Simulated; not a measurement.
**TaAs$_{4}$Ge$_{2}$ as a free-standing sheet: computed properties**

TaAs$_{4}$Ge$_{2}$:
```yaml
crystal:
  lattice:
    - [3.72872, 0.00000, 0.00000]
    - [-1.86436, 3.22917, 0.00000]
    - [0.00000, 0.00000, 46.00000]
  atoms:
    - { symbol: As, position: [0.33333, 0.66667, 0.39104] }
    - { symbol: Ge, position: [0.66667, 0.33333, 0.41533] }
    - { symbol: As, position: [0.66667, 0.33333, 0.46769] }
    - { symbol: Ta, position: [0.00000, 0.00000, 0.50000] }
    - { symbol: As, position: [0.66667, 0.33333, 0.53231] }
    - { symbol: Ge, position: [0.66667, 0.33333, 0.58467] }
    - { symbol: As, position: [0.33333, 0.66667, 0.60896] }
```
The run is spin-polarised; directions of the spins, atom by atom: 0 0 0 ↑ 0 0 0.
Free-standing layer in the xy plane with vacuum along z and no interaction between images.

Method: plane-wave PAW r²SCAN+D4. Lattice and atoms are relaxed at this level; other levels are named.

Structure:

| Quantity | Value |
|---|---|
| In-plane lattice | a = 3.729 Å |
| Distance between the outermost nuclei | 10.02 Å |

Electronic structure:

| Property | Value |
|---|---|
| Electronic character | metallic |
| Work function | 4.92 eV |

Magnetism:

| Item | Result |
|---|---|
| Magnetic order | ferromagnetic |
| Net moment | 0.11 μB per atom |

Charges:

| Quantity | Value |
|---|---|
| Bader charges | As -0.87 to -0.34, Ge +0.48, Ta +1.47 e |

Space group P-6m2 (MA2Z4 (prismatic core, outer Z over the empty site)-type). The layer was typed in or built on a layer type; whether it exists free-standing was not checked. Symmetry was held in the r²SCAN+D4 relaxation; its stability against distortions is not shown here. The final state is ferromagnetic, the only order run, not a proven ground state. The cell computed holds one magnetic atom, so no antiferromagnetic order was within reach. Other orbital occupations within this spin state were not tried. Scalar-relativistic: spin–orbit coupling is off unless named, which matters more the heavier the elements.

Potentials: the later of the program's two PAW sets.
